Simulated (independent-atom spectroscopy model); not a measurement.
Peak areas are calculated for a homogeneous solid (computed cross sections, dipole angular factors, TPP-2M paths, tabulated binding energies of the elements, no chemical shifts). The TPP-2M gap parameter is set to 0, which shortens the paths if the solid is an insulator. At this photon energy non-dipole terms are ignored and TPP-2M is extrapolated. Listed are full shells bound by more than 14 eV, with kinetic energy above 150 eV and area above 1 % of the strongest (a doublet is listed only if both partners pass the cuts on binding and kinetic energy, and then whole if its stronger partner passes 1 %); Auger lines and the 2s levels of N, O and F are left out, and shallow levels are bands in real solids. Conditions: photon energy 5414.7 eV, 45° between source and analyser; density 9.418 g/cm³.

Q: Every element of the compound shows at least one peak. Which elements are present, and in what ratio?

```tsv
binding energy (eV)	relative intensity
26.7	3.5
33.6	2.1
57.3	2.2
66.2	2.8
68.0	1.5
110.8	3.7
196.3	22.5
206.1	16.4
284.2	2.4
359.2	26.3
412.4	14.6
506.8	11.8
852.7	19.5
870.0	10.4
1008.6	21.8
1589.0	100.0
1639.0	71.9
2024.0	86.8
2264.0	43.9
2491.0	28.9
```

In this model the signal per atom, relative to the largest, is 1.00 for the peak at 1589.0, 0.218 for the peak at 1008.6, 0.0122 for the peak at 284.2.

A: LuNiC₂. Assignments: 26.7 Lu 5p3/2, 33.6 Lu 5p1/2, 57.3 Lu 5s, 66.2 Ni 3p3/2, 68.0 Ni 3p1/2, 110.8 Ni 3s, 196.3 Lu 4d5/2, 206.1 Lu 4d3/2, 284.2 C 1s, 359.2 Lu 4p3/2, 412.4 Lu 4p1/2, 506.8 Lu 4s, 852.7 Ni 2p3/2, 870.0 Ni 2p1/2, 1008.6 Ni 2s, 1589.0 Lu 3d5/2, 1639.0 Lu 3d3/2, 2024.0 Lu 3p3/2, 2264.0 Lu 3p1/2, 2491.0 Lu 3s. Intensity over signal per atom gives Lu 100.0/1.00 ≈ 100, Ni 21.8/0.218 ≈ 100, C 2.4/0.0122 ≈ 200, in the ratio 1 : 1 : 2.
